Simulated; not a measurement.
In₂Au (fluorite or antifluorite type, space group No. 225) at seven volumes, the unnamed program at the PBE level (PAW), scaled uniformly. One row is withheld.

| V (Å³/atom) | P (GPa) |
|---|---|
| 22.719 | ? |
| 23.468 | 3.76 |
| 24.217 | 1.70 |
| 24.966 | 0.00 |
| 25.715 | -1.43 |
| 26.464 | -2.61 |
| 27.213 | -3.55 |

Q: Fit the shown pressures and predict the withheld one.

A: P = (3/2)B₀(x^(7/2) − x^(5/2))[1 + (3/4)(B′ − 4)(x − 1)] with x = (V₀/V)^(2/3). Least squares on the six rows gives V₀ = 24.961 Å³/atom, B₀ = 51.8 GPa, B′ = 5.31. At V = 22.719, x = 1.0648 and P = 6.26 GPa. The run itself gave 6.44 GPa.

Space group Fm-3m (fluorite or antifluorite type). The workflow started from an entry of the Crystallography Open Database (COD). Its standing as an ambient phase is unchecked. The PBE relaxation kept the symmetry of its start; its stability against distortions is not shown here. Spin–orbit coupling is left out wherever it is not named.

Potentials: the later of the program's two PAW sets.
